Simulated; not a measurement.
CrClO:
```
CrClO
1.0
    3.18320     0.00000     0.00000
    0.00000     3.85109     0.00000
    0.00000     0.00000     7.75714
Cr Cl O
2 2 2
Cartesian
  0.00000   0.00000   0.83994
  1.59160   1.92555   6.91719
  0.00000   1.92555   5.22793
  1.59160   0.00000   2.52920
  1.59160   0.00000   7.34314
  0.00000   1.92555   0.41399
```
The run started spin-polarised and ended ferromagnetic.

Relaxed with r²SCAN+D4.

Which orbitals make up the states near the band edges in r²SCAN+D4 in a plane-wave PAW code?

Top 1 eV of the valence band: Cr 3d 63 %, Cl 3p 17 %, O 2p 16 %. Bottom 1 eV of the conduction band: Cr 3d 73 %, O 2p 10 %, Cl 3p 10 %. Projections are on Löwdin-orthogonalised atomic valence shells; empty p or d shells of many metals are not among them.

Tabulate the density of states.

States/eV per cell of 6 atoms, in 0.25 eV bins, energy from the valence-band maximum.

```tsv
E (eV)	total	Cr 3d	Cl 3p	O 2p
-7.62	0.00	0.00	0.00	0.00
-7.37	0.54	0.13	0.02	0.35
-7.12	1.66	0.41	0.06	1.09
-6.87	1.98	0.44	0.07	1.34
-6.62	2.40	0.43	0.10	1.72
-6.37	3.28	0.66	0.22	2.22
-6.12	2.86	0.64	0.24	1.86
-5.87	4.16	0.92	0.47	2.59
-5.62	4.67	1.09	0.70	2.71
-5.37	6.58	1.38	1.81	3.17
-5.12	6.25	1.28	2.22	2.56
-4.87	5.47	1.07	2.01	2.22
-4.62	4.53	0.95	1.51	1.95
-4.37	3.77	0.74	1.47	1.45
-4.12	4.63	0.78	2.16	1.55
-3.87	5.56	0.85	3.01	1.51
-3.62	5.95	0.77	3.37	1.61
-3.37	6.07	0.67	3.17	2.06
-3.12	6.37	0.79	3.60	1.83
-2.87	7.85	1.17	5.23	1.32
-2.62	6.70	0.73	4.80	1.08
-2.37	3.96	0.25	3.06	0.62
-2.12	0.86	0.10	0.64	0.12
-1.87	0.37	0.28	0.03	0.05
-1.62	1.44	1.18	0.12	0.11
-1.37	6.47	5.29	0.61	0.43
-1.12	4.79	3.50	0.51	0.65
-0.87	6.78	4.37	1.20	0.98
-0.62	3.27	2.01	0.51	0.60
-0.37	0.58	0.35	0.11	0.10
-0.12	0.22	0.12	0.05	0.04
0.13	0.00	0.00	0.00	0.00
0.38	0.00	0.00	0.00	0.00
0.63	0.00	0.00	0.00	0.00
0.88	0.00	0.00	0.00	0.00
1.13	0.00	0.00	0.00	0.00
1.38	0.00	0.00	0.00	0.00
1.63	0.53	0.40	0.04	0.01
1.88	1.72	1.24	0.15	0.11
2.13	3.83	2.57	0.46	0.46
2.38	6.11	4.61	0.56	0.67
2.63	6.52	5.17	0.48	0.63
2.88	4.43	3.60	0.24	0.43
3.13	8.55	7.07	0.44	0.71
3.38	7.04	5.99	0.30	0.49
3.63	4.82	3.89	0.26	0.36
3.88	4.33	3.21	0.31	0.53
4.13	2.61	1.92	0.15	0.41
4.38	1.92	1.37	0.10	0.34
4.63	2.83	1.95	0.13	0.62
4.88	0.78	0.53	0.03	0.18
5.13	0.00	0.00	0.00	0.00
5.38	0.00	0.00	0.00	0.00
5.63	0.00	0.00	0.00	0.00
5.88	0.03	0.00	0.00	0.00
6.13	0.07	0.00	0.00	0.00
6.38	0.14	0.00	0.01	0.00
```

Space group Pmmn. The workflow started from a Materials Project entry (that database holds measured and hypothetical structures alike); the Crystallography Open Database copy checked does not list it. Whether it is the stable phase at ambient conditions was not checked. The cell was relaxed with r²SCAN+D4 under the symmetry of its start; whether a distortion lowers the energy is not shown. Spin order of the final state: ferromagnetic, chosen from 4 collinear starts compared on coarse meshes (ties went to the first, and starts can fall back to one state), not a proven ground state. Other orbital occupations within this spin state were not tried. No Hubbard U is applied.

Potentials: the later of the program's two PAW sets.
